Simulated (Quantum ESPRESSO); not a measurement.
```
Li3ClO
1.0
    3.90834     0.00000     0.00000
    0.00000     3.90834     0.00000
    0.00000     0.00000     3.90834
Li Cl O
3 1 1
Cartesian
  0.00000   1.95417   1.95417
  1.95417   0.00000   1.95417
  1.95417   1.95417   0.00000
  0.00000   0.00000   0.00000
  1.95417   1.95417   1.95417
```
The cell comes from the Materials Project (a computed structure). It is Li3ClO in Pm-3m; whether this form has been observed was not checked. Stability against distortions was not tested.

A lattice sum over point charges, one formal value an element (Li +1, Cl -1, O -2), with no Sternheimer factor, costs far less than a self-consistent run. Taken along the main axis of each site's self-consistent tensor, it gives:

| site | V along that axis, point charges (a.u.) |
|---|---|
| Li (atoms 1, 2, 3) | -0.106 |

Q: How do the values of the PAW reconstruction of the field gradient on a scalar-relativistic PBE ground state (a modified build of Quantum ESPRESSO, JTH datasets) compare?

A: 
```
site  Vzz, PAW (a.u.)  PAW over point charges
----  ---------------  ----------------------
Li             -0.068                     0.6
```
  Cores are frozen. Against all-electron runs on small test molecules, this scheme's |Vzz| missed by +6 % on Li.
